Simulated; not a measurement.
Li2S:
```xyz
3
Lattice="0.0000 2.8528 2.8528 2.8528 0.0000 2.8528 2.8528 2.8528 0.0000" Properties=species:S:1:pos:R:3 pbc="T T T"
Li     1.4264     1.4264     1.4264
Li     4.2792     4.2792     4.2792
S      0.0000     0.0000     0.0000
```

Relaxed with PBE. Special points in fractions of this cell's reciprocal vectors: Γ (0.000, 0.000, 0.000); X (0.500, 0.000, 0.500); U (0.625, 0.250, 0.625); K (0.375, 0.375, 0.750); L (0.500, 0.500, 0.500); W (0.500, 0.250, 0.750).

### Question
List the band energies nearest the valence-band maximum at these points for plane-wave PAW PBE.

### Answer
In eV from the valence-band maximum; about four levels below and three above (degenerate sets whole), none deeper than 8.9 eV; points with the same levels are listed once.

| k | below | above |
|---|---|---|
| Γ | 0.00 0.00 0.00 | 4.25 6.22 6.22 6.22 |
| X | -2.16 -1.41 -1.41 | 3.39 7.05 11.07 11.07 |
| U | -2.06 -1.96 -1.14 | 4.59 8.00 9.45 |
| L | -2.86 -0.50 -0.50 | 6.07 6.56 6.56 |
| W | -1.82 -1.82 -1.74 | 5.47 7.27 8.84 8.84 |

Space group Fm-3m (anti-fluorite). The PBE relaxation kept the symmetry of its start.

Potentials: the later of the program's two PAW sets.
